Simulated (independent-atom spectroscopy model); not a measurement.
X-ray reflectivity of Pd / NbN / La / GaAs

Simulated: specular X-ray reflectivity by Parratt recursion with Névot-Croce roughness and Henke factors; no beam divergence or background; θ is the grazing angle of incidence, not 2θ. Photon energy 8047.8 eV; layers from the top.

| layer | density (g/cm³) | thickness (nm) | roughness of its top (nm) |
| --- | --- | --- | --- |
| Pd | 11.59 | 11.1 | 0.67 |
| NbN | 7.7 | 52.6 | 0.19 |
| La | 5.82 | 20 | 0.8 |
| GaAs | 5.32 | substrate | 0.59 |

(θ (°), log₁₀ R): (0.060, -0.01), (0.070, -0.01), (0.080, -0.01), (0.090, -0.02), (0.100, -0.02), (0.110, -0.02), (0.120, -0.02), (0.130, -0.02), (0.140, -0.03), (0.150, -0.03), (0.160, -0.03), (0.170, -0.03), (0.180, -0.03), (0.190, -0.04), (0.200, -0.04), (0.210, -0.04), (0.220, -0.04), (0.230, -0.05), (0.240, -0.05), (0.250, -0.05), (0.260, -0.05), (0.270, -0.06), (0.280, -0.06), (0.290, -0.06), (0.300, -0.07), (0.310, -0.07), (0.320, -0.08), (0.330, -0.08), (0.340, -0.09), (0.350, -0.09), (0.360, -0.10), (0.370, -0.11), (0.380, -0.13), (0.390, -0.14), (0.400, -0.16), (0.410, -0.19), (0.420, -0.21), (0.430, -0.24), (0.440, -0.28), (0.450, -0.30), (0.460, -0.34), (0.470, -0.40), (0.480, -0.47), (0.490, -0.52), (0.500, -0.57), (0.510, -0.66), (0.520, -0.78), (0.530, -0.90), (0.540, -0.97), (0.550, -1.04)

The reflectivity stays below one half from 0.45° on. Away from its ends the grid shows no minima deeper than 0.02 in log₁₀ R, and log₁₀ R is -1.0 at 0.55°.
